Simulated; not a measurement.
ZnSiP$_{2}$:
```
ZnSiP2
1.0
   -2.67654     2.67654     5.22284
    2.67654    -2.67654     5.22284
    2.67654     2.67654    -5.22284
Zn Si P
2 2 4
Cartesian
  0.00000   2.67654   2.61142
  0.00000   0.00000   0.00000
  2.67654   0.00000   2.61142
  0.00000   0.00000   5.22284
  1.33827   1.41611  -1.30571
  1.33827   1.26043   3.91713
  3.93697   1.33827   1.30571
 -1.26043   1.33827   6.52855
```

Relaxed with PBEsol. Independent-particle spectrum: no excitons, no local fields, no scissors shift; 0.1 eV broadening; ε₁ of the summed bands alone.

Problem. Tabulate the dielectric function from DFT-PBEsol with PAW potentials.

Solution. 

```tsv
E (eV)	ε₁ xx	ε₂ xx	ε₁ zz	ε₂ zz
0.0	11.42	0.00	11.55	0.00
0.3	11.47	0.00	11.61	0.00
0.6	11.65	0.00	11.80	0.00
0.9	11.96	0.00	12.13	0.00
1.2	12.44	0.00	12.65	0.00
1.5	13.15	0.00	13.43	0.00
1.8	14.23	0.01	14.64	0.00
2.1	16.12	0.26	16.88	0.16
2.4	18.58	0.95	20.02	1.66
2.7	23.67	3.43	24.64	6.57
3.0	25.82	15.51	21.95	17.94
3.3	16.73	18.27	15.18	15.91
3.6	14.74	20.28	14.30	19.84
3.9	9.06	23.39	8.83	25.33
4.2	4.34	20.45	-1.24	19.11
4.5	1.16	21.01	0.60	19.23
4.8	-2.14	16.64	-3.49	14.61
5.1	-2.92	15.43	-2.56	11.95
5.4	-4.71	14.29	-1.56	11.74
5.7	-5.52	12.03	-3.21	12.90
6.0	-6.15	9.69	-4.68	10.69
6.3	-5.76	8.25	-5.76	9.33
6.6	-5.49	7.01	-5.55	7.58
6.9	-5.47	5.98	-5.64	5.97
7.2	-5.21	4.79	-4.80	4.82
7.5	-4.62	4.00	-4.69	4.34
7.8	-4.23	3.46	-4.34	3.45
8.1	-3.73	2.92	-3.65	2.91
8.4	-3.44	2.62	-3.41	2.70
8.7	-3.04	2.25	-3.14	2.30
9.0	-2.60	2.24	-2.65	2.11
9.3	-2.61	2.26	-2.49	2.11
9.6	-2.55	1.95	-2.31	1.85
9.9	-2.42	1.62	-2.24	1.74
10.2	-2.15	1.43	-2.05	1.49
10.5	-1.98	1.33	-1.86	1.44
10.8	-1.90	1.19	-1.81	1.33
11.1	-1.70	1.00	-1.69	1.11
11.4	-1.51	0.93	-1.52	1.03
11.7	-1.42	0.87	-1.42	0.93
12.0	-1.28	0.75	-1.29	0.82
```

Problem. From ε at 2.6 eV (xx: 21.57 + 2.07i), find n, k, the normal reflectivity and the absorption coefficient.

Solution. n = 4.65, k = 0.223, R = 42 %, α = 2kE/ħc = 59000 cm⁻¹.

With all bands, ε∞ without local fields is 11.5 (xx = yy), 11.6 (zz). DFPT, with local fields, gives 10.8 (xx = yy), 10.9 (zz).

Space group I-42d (chalcopyrite). Symmetry was held in the PBEsol relaxation; of distortions, only those at the zone centre were tested.

Potentials: the later of the program's two PAW sets.
